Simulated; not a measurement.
SrTe:
```
CELL_PARAMETERS angstrom
      4.65946     0.00000     0.00000
      0.00000     4.65946     0.00000
      0.00000     0.00000    33.00000
ATOMIC_POSITIONS crystal
  Sr 0.00000 0.50000 0.45358
  Te 0.50000 0.00000 0.44566
  Te 0.00000 0.50000 0.55434
  Sr 0.50000 0.00000 0.54642
```
Free-standing layer in the xy plane with vacuum along z and no interaction between images.

Relaxed with PBE.

Question: Tabulate the total density of states from plane-wave PAW PBE.

Answer: States/eV per cell of 4 atoms, means over 0.25 eV bins, energy of the bin centre from the valence-band maximum.

| E (eV) | total |
|---|---|
| -7.85 | 0.00 |
| -7.60 | 0.00 |
| -7.35 | 0.00 |
| -7.10 | 0.00 |
| -6.85 | 0.00 |
| -6.60 | 0.00 |
| -6.35 | 0.00 |
| -6.10 | 0.00 |
| -5.85 | 0.00 |
| -5.60 | 0.00 |
| -5.35 | 0.00 |
| -5.10 | 0.00 |
| -4.85 | 0.00 |
| -4.60 | 0.00 |
| -4.35 | 0.00 |
| -4.10 | 0.00 |
| -3.85 | 0.00 |
| -3.60 | 0.00 |
| -3.35 | 0.00 |
| -3.10 | 0.00 |
| -2.85 | 0.00 |
| -2.60 | 0.00 |
| -2.35 | 0.10 |
| -2.10 | 2.85 |
| -1.85 | 4.38 |
| -1.60 | 5.10 |
| -1.35 | 2.71 |
| -1.10 | 4.37 |
| -0.85 | 11.12 |
| -0.60 | 12.96 |
| -0.35 | 3.64 |
| -0.10 | 0.77 |
| 0.15 | 0.00 |
| 0.40 | 0.00 |
| 0.65 | 0.00 |
| 0.90 | 0.00 |
| 1.15 | 0.00 |
| 1.40 | 0.00 |
| 1.65 | 0.00 |
| 1.90 | 0.00 |
| 2.15 | 0.18 |
| 2.40 | 0.50 |
| 2.65 | 1.85 |
| 2.90 | 2.78 |
| 3.15 | 4.42 |
| 3.40 | 3.91 |
| 3.65 | 5.50 |
| 3.90 | 2.83 |

Space group P4/nmm (square). The layer was typed in or built on a layer type; whether it exists free-standing was not checked. The PBE relaxation kept the symmetry of its start; its stability against distortions is not shown here. Spin–orbit coupling is left out wherever it is not named.

Potentials: the later of the program's two PAW sets.
